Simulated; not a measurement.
**Two states of FeO₂**

```yaml
crystal:
  lattice:
    - [4.61925, 0.00000, 0.00000]
    - [0.00000, 4.61925, 0.00000]
    - [0.00000, 0.00000, 3.03647]
  atoms:
    - { symbol: Fe, position: [0.00000, 0.00000, 0.00000] }
    - { symbol: Fe, position: [0.50000, 0.50000, 0.50000] }
    - { symbol: O, position: [0.30400, 0.30400, 0.00000] }
    - { symbol: O, position: [0.69600, 0.69600, 0.00000] }
    - { symbol: O, position: [0.80400, 0.19600, 0.50000] }
    - { symbol: O, position: [0.19600, 0.80400, 0.50000] }
```

Single point with LDA, with U_eff = 3.84 eV on Fe d (all-electron-ortho-atomic projectors). Cutoff 420 eV, PAW datasets, 5×5×8 Γ-centred k mesh, fermi-dirac filling (width 0.1 eV).

State A: Fe1 up, Fe2 up (collinear spin). State B: Fe1 up, Fe2 down (collinear spin).

Q: Which state is lower, and how do they differ?

A: State A is lower by 25.1 meV an atom at zero smearing; in free energy at this smearing B lies +18.3 meV an atom from A.

| state | free energy (meV/atom) | largest moment in a small sphere (μB) | net moment (μB/cell) | gap on mesh (eV) | pressure (GPa) | largest force (eV/Å) |
| --- | --- | --- | --- | --- | --- | --- |
| A | 0.0 | 3.50 | 8.10 | metal | -21.1 | 0.62 |
| B | 18.3 | 3.45 | 0.00 | metal | -20.4 | 0.49 |

Origin: a known structure type with other elements, at an estimated volume, so it need not be a known compound. Caveats: another magnetic order, which this cell may not hold, can open a gap; atoms or cell far from equilibrium.

Of two timed runs behind this (inputs of 6 atoms), the shorter took 56 s of wall time and the longer 57 s, on one thread (processor not recorded). The program was a development build.
